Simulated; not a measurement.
BRh, in the lowest among the structures calculated here: P6₃/mmc (No. 194), hP4, NiAs type; a = b = 3.3551 Å, c = 4.0881 Å, α = β = 90.00°, γ = 120.00°; B 2a (0.000, 0.000, 0.000); Rh 2c (0.333, 0.667, 0.250). These are PBEsol (plane waves to 420 eV, PAW, scalar-relativistic) values and carry that method's errors. Element references, the lowest calculated here: Rh (Fm-3m), B (R-3m).

Predict the formation energy of this P6₃/mmc form of BRh from the elements from PBEsol.

-0.43 eV/atom.

Static energies, no anion corrections, no zero-point energy. Values are rounded to 0.01 eV/atom. The compounds carry no spin polarisation.
